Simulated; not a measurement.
SiOs:
```yaml
crystal:
  lattice:
    - [2.93610, 0.00000, 0.00000]
    - [0.00000, 2.93610, 0.00000]
    - [0.00000, 0.00000, 2.93610]
  atoms:
    - { symbol: Si, position: [0.50000, 0.50000, 0.50000] }
    - { symbol: Os, position: [0.00000, 0.00000, 0.00000] }
```

Relaxed with r²SCAN.

Question: Decompose the optical modes at the zone centre into irreducible representations, and say which are infrared and Raman allowed.

Answer: Point group m-3m: Γ_opt = T1u. Infrared: T1u. Raman: none.

Question: Assign frequencies (DFPT, plane-wave PAW r²SCAN).

Answer: T1u 242 cm⁻¹.

Space group Pm-3m (CsCl type). The first step of the workflow began from a Materials Project structure, measured or hypothetical; the Crystallography Open Database copy checked does not list it. COD files the formula under space group No. 198, so this cell is another polymorph or a model. Whether it is the stable phase at ambient conditions was not checked. The cell was relaxed with r²SCAN under the symmetry of its start; of distortions, only those at the zone centre were tested. No spin polarisation was allowed. As this level gives no gap, phonon frequencies hold no LO–TO term and depend on the k-mesh and smearing (Fermi–Dirac, 0.1 eV here). Spin–orbit coupling is left out wherever it is not named.

Potentials: the earlier of the program's two PAW sets.
